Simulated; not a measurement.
# Calculated with an electronic-structure code: SrMoO4, relaxation

Run with:

```bash
dft run input.yaml --threads 2 --pin off --max-ram 3584MiB --backend cpu --events-out ev --progress --plain --runs-dir out
```

Input:

```yaml
crystal:
  lattice:
    - [-3.64144, 3.64144, 3.191239]
    - [3.64144, -3.64144, 3.191239]
    - [3.64144, 3.64144, -3.191239]
  atoms:
    - { symbol: Sr, position: [0.0, 0.0, 0.0] }
    - { symbol: Sr, position: [0.75, 0.25, 0.5] }
    - { symbol: Mo, position: [0.5, 0.5, 0.0] }
    - { symbol: Mo, position: [0.25, 0.75, 0.5] }
    - { symbol: O, position: [0.514, 0.332, 0.182] }
    - { symbol: O, position: [0.082, 0.4, 0.318] }
    - { symbol: O, position: [0.15, 0.332, 0.818] }
    - { symbol: O, position: [0.082, 0.764, 0.682] }
    - { symbol: O, position: [0.236, 0.918, 0.318] }
    - { symbol: O, position: [0.668, 0.486, 0.818] }
    - { symbol: O, position: [0.6, 0.918, 0.682] }
    - { symbol: O, position: [0.668, 0.85, 0.182] }
  symmetry: { tolerance: 0.0003 }
kpoints:
  mp_grid: { grid: [5, 5, 5], shift: [0, 0, 0] }
magnetization:
  spin_polarized: false
scf:
  occupations: { method: fermi_dirac }
  lower_state_search: "off"
hamiltonian:
  pseudopotentials: { kind: paw }
  xc: r2scan
basis:
  ecutwfc: 500
  fft_grid_basis: typed
relax:
  max_steps: 80
  cell: { p_target: 0.0 }
  f_tol: 0.03
output:
  forces: true
  stress: true
  eigenvalues: true
  bader: true
  populations: true
  elf: true
  write_potential: true
  volumetric_format: npy
  dos:
    e_range: [-12, 8]
    de: 0.05
    projected: { site_lists: { Mo: [Mo], O: [O], Sr: [Sr] } }
  write_density: true
checkpoint:
  read: saved_state
```

Origin of the cell: a known structure type with other elements, at an estimated volume, so it need not be a known compound.

The smearing width isn't typed, so it takes its default of 0.1 eV.

The saved state is a converged single point of the same cell.

Steps («new basis» is an SCF on plane waves selected anew at the same cell):

```tsv
step	ΔF (meV/atom)	max force component (eV/Å)	P (GPa)	volume (Å³)	SCF iterations	step was
1	0.0	2.121	26.20	169.26	6	accepted
2	-149.1	0.425	5.69	190.27	8	accepted
3	-161.2	0.031	1.10	197.87	7	accepted
4	-162.1	0.010	0.09	200.74	6	accepted
5	-162.1	0.005	-0.02	201.02	6	accepted
6	-163.4	0.007	0.01	201.02	7	new basis
```

Step 1, with forces in eV/Å:

```xyz
12
Lattice="-3.641 3.641 3.191 3.641 -3.641 3.191 3.641 3.641 -3.191" Properties=species:S:1:pos:R:3:forces:R:3 pbc="T T T" step=1
Sr    0.000    0.000    0.000    0.000    0.000    0.000
Sr    0.000    3.641    1.596    0.000    0.000    0.000
Mo    0.000    0.000    3.191    0.000    0.000    0.000
Mo    3.641    0.000    1.596    0.000    0.000    0.000
O     0.000    1.325    2.119    0.000    2.121   -1.271
O     2.316    0.000    0.523   -2.121    0.000   -1.271
O     3.641    2.316   -1.072    0.000   -2.121   -1.271
O     4.967    0.000    0.523    2.121    0.000   -1.271
O     3.641   -1.325    2.668    0.000   -2.121    1.271
O     2.316    3.641    1.072   -2.121    0.000    1.271
O     3.641    1.325    2.668    0.000    2.121    1.271
O     1.325    0.000    4.263    2.121    0.000    1.271
```

Step 2, with forces in eV/Å:

```xyz
12
Lattice="-3.769 3.769 3.349 3.769 -3.769 3.349 3.769 3.769 -3.349" Properties=species:S:1:pos:R:3:forces:R:3 pbc="T T T" step=2
Sr    0.000    0.000    0.000    0.000    0.000    0.000
Sr    0.000    3.769    1.675    0.000    0.000    0.000
Mo    0.000    0.000    3.349    0.000    0.000    0.000
Mo    3.769    0.000    1.675    0.000    0.000    0.000
O     0.000    1.367    2.252    0.000    0.425   -0.166
O     2.402    0.000    0.578   -0.425    0.000   -0.166
O     3.769    2.402   -1.097    0.000   -0.425   -0.166
O     5.136    0.000    0.578    0.425    0.000   -0.166
O     3.769   -1.367    2.771    0.000   -0.425    0.166
O     2.402    3.769    1.097   -0.425    0.000    0.166
O     3.769    1.367    2.771    0.000    0.425    0.166
O     1.367    0.000    4.446    0.425    0.000    0.166
```

Step 3, with forces in eV/Å:

```xyz
12
Lattice="-3.822 3.822 3.386 3.822 -3.822 3.386 3.822 3.822 -3.386" Properties=species:S:1:pos:R:3:forces:R:3 pbc="T T T" step=3
Sr    0.000    0.000    0.000    0.000    0.000    0.000
Sr    0.000    3.822    1.693    0.000    0.000    0.000
Mo    0.000    0.000    3.386    0.000    0.000    0.000
Mo    3.822    0.000    1.693    0.000    0.000    0.000
O     0.000    1.387    2.293    0.000   -0.002    0.031
O     2.435    0.000    0.600    0.002    0.000    0.031
O     3.822    2.435   -1.093    0.000    0.002    0.031
O     5.210    0.000    0.600   -0.002    0.000    0.031
O     3.822   -1.387    2.786    0.000    0.002   -0.031
O     2.435    3.822    1.093    0.002    0.000   -0.031
O     3.822    1.387    2.786    0.000   -0.002   -0.031
O     1.387    0.000    4.478   -0.002    0.000   -0.031
```

Step 6, with forces in eV/Å:

```xyz
12
Lattice="-3.838 3.838 3.411 3.838 -3.838 3.411 3.838 3.838 -3.411" Properties=species:S:1:pos:R:3:forces:R:3 pbc="T T T" step=6
Sr    0.000    0.000    0.000    0.000    0.000    0.000
Sr    0.000    3.838    1.705    0.000    0.000    0.000
Mo    0.000    0.000    3.411    0.000    0.000    0.000
Mo    3.838    0.000    1.705    0.000    0.000    0.000
O     0.000    1.390    2.319    0.000   -0.007    0.004
O     2.448    0.000    0.614    0.007    0.000    0.004
O     3.838    2.448   -1.092    0.000    0.007    0.004
O     5.228    0.000    0.614   -0.007    0.000    0.004
O     3.838   -1.390    2.797    0.000    0.007   -0.004
O     2.448    3.838    1.092    0.007    0.000   -0.004
O     3.838    1.390    2.797    0.000   -0.007   -0.004
O     1.390    0.000    4.502   -0.007    0.000   -0.004
```

```yaml
Free_energy_lowered_by: 163.4 meV/atom
Volume_change: 18.76 %
Final_pressure: 0.01 GPa
Relaxation_steps_listed: 6
Formation_energy_elements_under_the_same_functional_gases_as_molecules_uncorrected: -2.733 eV/atom
```

Caveats: the relaxation held the start's symmetry, so the end may be a saddle point.

The run took 130 s of wall time on 2 CPU thread(s) of a shared host, from a saved density.
